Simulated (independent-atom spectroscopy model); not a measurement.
Simulated without chemical shifts from Dirac-Slater cross sections, dipole angular factors and TPP-2M paths; analyser transmission is flat. The TPP-2M gap parameter is set to 0, which shortens the paths if the solid is an insulator. Listed are full shells bound by more than 14 eV, with kinetic energy above 150 eV and area above 1 % of the strongest (a doublet is listed only if both partners pass the cuts on binding and kinetic energy, and then whole if its stronger partner passes 1 %); Auger lines and the 2s levels of N, O and F are left out, and shallow levels are bands in real solids. Conditions: photon energy 1486.7 eV, 45° between source and analyser; density 6.158 g/cm³.

Q: Every element of the compound shows at least one peak. Which elements are present, and in what ratio?

```tsv
binding energy (eV)	relative intensity
20.1	2.9
21.6	1.5
22.0	4.3
30.8	4.3
32.0	1.4
32.6	2.2
37.2	5.8
38.9	1.5
56.4	2.1
66.3	2.8
127.7	31.9
133.0	22.1
134.2	17.1
136.0	11.7
202.3	26.4
205.0	18.1
257.0	18.5
270.0	21.7
280.3	11.1
284.0	8.5
358.7	8.3
360.0	6.5
360.6	25.9
376.1	13.2
466.6	9.2
512.1	26.7
519.8	13.7
532.0	67.7
626.7	12.9
1127.5	100.0
1158.6	66.4
```

In this model the signal per atom, relative to the largest, is 0.217 for the peak at 270.0, 1.00 for the peak at 1127.5, 0.264 for the peak at 202.3, 0.267 for the peak at 512.1, 0.113 for the peak at 532.0.

A: SrEuNbVO₆. Assignments: 20.1 Sr 4p3/2, 21.6 Sr 4p1/2, 22.0 Eu 5p, 30.8 Nb 4p3/2, 32.0 Eu 5s, 32.6 Nb 4p1/2, 37.2 V 3p, 38.9 Sr 4s, 56.4 Nb 4s, 66.3 V 3s, 127.7 Eu 4d5/2, 133.0 Eu 4d3/2, 134.2 Sr 3d5/2, 136.0 Sr 3d3/2, 202.3 Nb 3d5/2, 205.0 Nb 3d3/2, 257.0 Eu 4p3/2, 270.0 Sr 3p3/2, 280.3 Sr 3p1/2, 284.0 Eu 4p1/2, 358.7 Sr 3s, 360.0 Eu 4s, 360.6 Nb 3p3/2, 376.1 Nb 3p1/2, 466.6 Nb 3s, 512.1 V 2p3/2, 519.8 V 2p1/2, 532.0 O 1s, 626.7 V 2s, 1127.5 Eu 3d5/2, 1158.6 Eu 3d3/2. Intensity over signal per atom gives Sr 21.7/0.217 ≈ 100, Eu 100.0/1.00 ≈ 100, Nb 26.4/0.264 ≈ 100, V 26.7/0.267 ≈ 100, O 67.7/0.113 ≈ 600, in the ratio 1 : 1 : 1 : 1 : 6.
